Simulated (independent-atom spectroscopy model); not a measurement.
## Angle-resolved photoemission from 1.4 nm NiO on Si

Model calculation of the angle-resolved photoelectron peak ratio of a uniform film on a substrate, with effective attenuation lengths from TPP-2M inelastic mean free paths (nominal band gaps) corrected for elastic scattering by the single-scattering albedo, Dirac-Hartree-Slater cross sections, magic-angle geometry in the dipole approximation. Angles are from the surface normal. Film NiO (6.03 g/cm³) on Si (2.33 g/cm³), photon energy 1253.6 eV, peaks Ni 2p3/2 (film) and Si 2s (substrate).

Attenuation lengths: 0.743 nm for the film peak in the film, 1.71 nm for the substrate peak in the film and 2.33 nm in the substrate.

The ratio is R = R∞·[1 − exp(−d/(L_f cos θ))]/exp(−d/(L_s cos θ)), with L_f and L_s the first two lengths and R∞ = 4.895 the ratio of the bulk signals, which holds the third.

```
emission angle (°)  film/substrate ratio
                 0                  9.43
                10                  9.60
                20                  10.1
                30                  11.2
                40                  13.1
                45                  14.5
                50                  16.6
                55                  19.7
```
